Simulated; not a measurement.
hypothetical HfO₂ (CdI2 type)

```yaml
crystal:
  lattice:
    - [3.23301, 0.00000, 0.00000]
    - [-1.61651, 2.79987, 0.00000]
    - [0.00000, 0.00000, 4.82447]
  atoms:
    - { symbol: Hf, position: [0.00000, 0.00000, 0.00000] }
    - { symbol: O, position: [0.33333, 0.66667, 0.19884] }
    - { symbol: O, position: [0.66667, 0.33333, 0.80116] }
```

Level of theory: r2SCAN (plane waves to 500 eV, PAW, scalar-relativistic). DFPT wavenumbers on a 10×10×6 k mesh, in cm⁻¹; i marks imaginary ones, q is in fractions of the reciprocal vectors of the cell shown, and the three acoustic modes at Γ are left out. The non-analytic (LO-TO) term is not included, so polar modes at Γ have their transverse values. HfO2 is run without spin polarisation. HfO2 was placed on the CdI2 prototype; in this space group it isn't among the measured cells at hand, so it is a hypothetical phase, unless it forms under other conditions; at ambient conditions pure HfO2 is monoclinic (space group No. 14), while the cubic fluorite form (No. 225) needs high temperature or stabilisation. HfO2 was relaxed with its symmetry unable to fall. Spin-orbit coupling is left out, though Hf is heavy.

Problem. List the wavenumbers at Γ, M = (0.5, 0.0, 0.0), A = (0.0, 0.0, 0.5), L = (0.5, 0.0, 0.5), with degeneracies.

Solution. 
```json
[
 {"q": "Γ", "wavenumbers (cm⁻¹)": "277 (×2), 447, 529 (×2), 563"},
 {"q": "M = (0.5, 0.0, 0.0)", "wavenumbers (cm⁻¹)": "47, 119, 222, 408, 433, 444, 445, 510, 656"},
 {"q": "A = (0.0, 0.0, 0.5)", "wavenumbers (cm⁻¹)": "9 (×2), 31, 280 (×2), 527 (×2), 547, 561"},
 {"q": "L = (0.5, 0.0, 0.5)", "wavenumbers (cm⁻¹)": "68, 118, 222, 378, 429, 446, 449, 517, 653"}
]
```
